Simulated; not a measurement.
LiNbO₃:
```cif
data_Li6Nb6O18
_chemical_formula_sum 'Li6 Nb6 O18'
_space_group_name_H-M_alt 'R-3c :H'
_space_group_IT_number 167
_space_group_name_Hall '-R 3 2"c'
_cell_length_a 5.18255
_cell_length_b 5.18255
_cell_length_c 13.64812
_cell_angle_alpha 90.000
_cell_angle_beta 90.000
_cell_angle_gamma 120.000
loop_
_atom_site_label
_atom_site_type_symbol
_atom_site_symmetry_multiplicity
_atom_site_Wyckoff_symbol
_atom_site_fract_x
_atom_site_fract_y
_atom_site_fract_z
_atom_site_occupancy
Li1 Li 6 a 0.00000 0.00000 0.25000 1
Nb1 Nb 6 b 0.00000 0.00000 0.00000 1
O1 O 18 e 0.37958 0.37958 0.25000 1
```
(The calculation used a cell of 10 atoms; values per cell refer to that cell.)

Relaxed at zero pressure with the unnamed program at the PBEsol level (PAW).

### Question
The volume is lowered by 9 % and shape and atoms relax at that volume. What pressure results, and how do the axes share the change?

### Answer
18.0 GPa; a -2.9 %, b -2.9 %, c -3.4 %; the energy rises by 49 meV/atom.

### Question
The gap sampled on the k-mesh is 2.56 eV before. And after?

### Answer
2.75 eV.

### Question
Give the new structure.

### Answer

Space group R-3c, hexagonal axes (No. 167); a = b = 5.0301 Å, c = 13.1838 Å, α = β = 90.00°, γ = 120.00°

```
atom  site  symmetry       x       y       z
----  ----  --------  ------  ------  ------
Li      6a        32  0.0000  0.0000  0.2500
Nb      6b       -3.  0.0000  0.0000  0.0000
O      18e        .2  0.3648  0.3648  0.2500
```

The phase is kept; no other phase was compared at this pressure.

The first step of the workflow began from a Materials Project structure, measured or hypothetical; the Crystallography Open Database files this formula in space group No. 167, but the cells were not matched. It is not the phase usual at ambient conditions (space group No. 161). The cell was relaxed with PBEsol under the symmetry of its start; its stability against distortions is not shown here. No spin polarisation was allowed. Spin–orbit coupling is left out wherever it is not named.

Potentials: the earlier of the program's two PAW sets. The files were generated under PBE; for other functionals the program regenerates the frozen cores, and for LDA and PBEsol the local potential too.
